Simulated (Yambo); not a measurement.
Yambo run on a free-standing MoSe$_{2}$ monolayer (symmetry P-6m2, slab cell 16.3 Å high) under biaxial strain of -1.5 % in the plane. The wavefunctions come from this Quantum ESPRESSO step (PBE, PseudoDojo stringent norm-conserving files, scalar-relativistic):

```
&CONTROL
  calculation = 'nscf'
  pseudo_dir = './pseudo'
  outdir = './out'
/
&SYSTEM
  ibrav = 0
  nat = 3
  ntyp = 2
  ecutwfc = 104.0
  ecutrho = 416.0
  occupations = 'fixed'
  force_symmorphic = .true.
  nbnd = 162
  assume_isolated = '2D'
/
&ELECTRONS
  conv_thr = 3.0000000000000004e-09
  diago_full_acc = .true.
  diago_thr_init = 1e-08
/
ATOMIC_SPECIES
Se 78.9710 Se.upf
Mo 95.9500 Mo.upf
CELL_PARAMETERS angstrom
  3.219370694890   0.000000000000   0.000000000000
 -1.609685347445   2.788056805974   0.000000000000
  0.000000000000   0.000000000000  16.299998615249
ATOMIC_POSITIONS crystal
Se   0.000000000000   0.000000000000  -0.103159686200
Se   0.000000000000   0.000000000000   0.103159686200
Mo   0.333333333333   0.666666666667   0.000000000000
K_POINTS automatic
6 6 1 0 0 0
```

Yambo input:

```
rim_cut
gw0
dyson
el_el_corr
HF_and_locXC
ppa
em1d
rim_w
RandQpts= 1000000
RandGvec= 2 Ry
CUTGeo= "slab z"
EXXRLvcs= 104 Ry
VXCRLvcs= 416 Ry
Chimod= "HARTREE"
% BndsRnXp
 20 | 161 |
%
NGsBlkXp= 8 Ry
% LongDrXp
 1.0 | 1.0 | 0.0 |
%
RandGvecW= 1000 mRy
PPAPntXp= 27.2114 eV
% GbndRnge
 1 | 161 |
%
GTermKind= "BG"
DysSolver= "n"
ExtendOut
% QPkrange
 1 | 1 | 31 | 32 |
 5 | 5 | 31 | 32 |
 7 | 7 | 31 | 32 |
%
```

k points by index: 1 = Γ, 5 = (0.167, 0.167), 7 = K.

The o-*.qp file then holds:

```
#    K-point    Band    Eo [eV]    E [eV]    E-Eo [eV]    Vxc [eV]    Vnlxc [eV]    Sc|Eo [eV]    Sc|E [eV]    dSc/dw|Eo [eV]    Re(Z)    Im(Z)
#
    1    31    -0.547366    -0.728856    -0.181490    -15.43245    -16.51784    0.839808    0.903901    -9.597980    0.739237    -0.003278
    1    32    3.112342    3.775073    0.662732    -16.52408    -12.16673    -3.463459    -3.694624    -9.486497    0.741481    -0.003449
    5    31    -0.737071    -0.840707    -0.103636    -16.50304    -17.77501    1.131014    1.168333    -9.777622    0.735647    -0.003232
    5    32    1.546853    2.102428    0.555575    -15.40090    -11.48932    -3.164129    -3.356001    -9.392366    0.743389    -0.003379
    7    31    0.000000    -0.069154    -0.069154    -16.33653    -16.82515    0.394718    0.419465    -9.712581    0.736943    -0.003199
    7    32    1.746031    2.426767    0.680736    -17.72268    -13.40552    -3.385777    -3.636425    -10.01474    0.730961    -0.003310
```
(The two width columns are left out.) Convergence of these settings isn't established.

Spin-orbit coupling is not included.

Geometry strained from the cell relaxed with PBEsol, atoms relaxed again.
